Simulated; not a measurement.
MoSe$_{2}$ in space group R3m (No. 160; Mo on 3a, Se on 3a, Se on 3a), plane-wave PAW PBE+D3(BJ). The conduction-band minimum lies on the Γ–S0 line, 56 % of the way from Γ, with 6 equivalent valleys. Second derivatives d²E/dk² of the lowest band at one valley (eV·Å²), along Cartesian directions:

```tsv
direction	d²E/dk²
[100]	11.50
[010]	13.25
[001]	16.36
[110]	10.85
[101]	13.67
[011]	14.66
```

Q: Find the principal effective masses, the density-of-states mass and the conductivity mass.

A: Off-diagonal terms follow from H_xy = H[110] − (H_xx + H_yy)/2, and m*/mₑ = 7.620 eV·Å² over each eigenvalue: 0.47, 0.54, 0.72. One valley's DOS mass (m₁m₂m₃)^(1/3) = 0.56, conductivity mass 3/(Σ 1/mᵢ) = 0.56 mₑ.

Q: What effective density of states Nc follows at 300 K for parabolic valleys?

A: Nc = 2.509e19 × 6 × (0.56)^(3/2) ≈ 6.3e19 cm⁻³.

Q: With the computed static dielectric constant 15.0 (mean of the diagonal), estimate a hydrogenic donor's binding energy and radius.

A: E = 13.606 eV × 0.56/15.0² ≈ 34 meV; a = 0.529 Å × ε/m* ≈ 14 Å. Semilocal masses tend to be too small where the gap is.

The first step of the workflow began from a Materials Project structure, measured or hypothetical; the Crystallography Open Database copy checked does not list it. It is not the phase usual at ambient conditions (space group No. 194). Symmetry was held in the PBE+D3(BJ) relaxation; of distortions, only those at the zone centre were tested. No spin polarisation was allowed. Spin–orbit coupling is left out wherever it is not named.

Potentials: the later of the program's two PAW sets.
